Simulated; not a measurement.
InSb (zinc blende), relaxed and computed with several functionals (plane waves, PAW).

| functional | a (Å) | ΔH_f (eV/atom) | B₀ by P(V) fit (GPa) | K_Hill (GPa) | G_Hill (GPa) | Θ_D (K) |
|---|---|---|---|---|---|---|
| r²SCAN | 6.556 | -0.25 | 43.5 | 43.6 | 22.6 | 204 |
| PBE | 6.635 | -0.13 | 36.7 | 36.7 | 19.4 | 190 |
| PBEsol | 6.519 | -0.08 | 42.7 | 42.7 | 20.7 | 195 |
| LDA | [?] | [?] | [?] | [?] | [?] | [?] |

### Question
What belongs in the gaps?

### Answer

- LDA, a (Å): 6.450
- LDA, ΔH_f (eV/atom): -0.09
- LDA, B₀ by P(V) fit (GPa): 46.4
- LDA, K_Hill (GPa): 46.4
- LDA, G_Hill (GPa): 22.1
- LDA, Θ_D (K): 200

All cells were relaxed under the symmetry of their starts (and spin orders); stability against distortions was not tested throughout. Scalar-relativistic: spin–orbit coupling is off unless named, which matters more the heavier the elements.

Potentials: the later of the program's two PAW sets.

The program is a plane-wave DFT code.

Formation energies count from the lowest solids of the elements computed at the same level, not from gases.
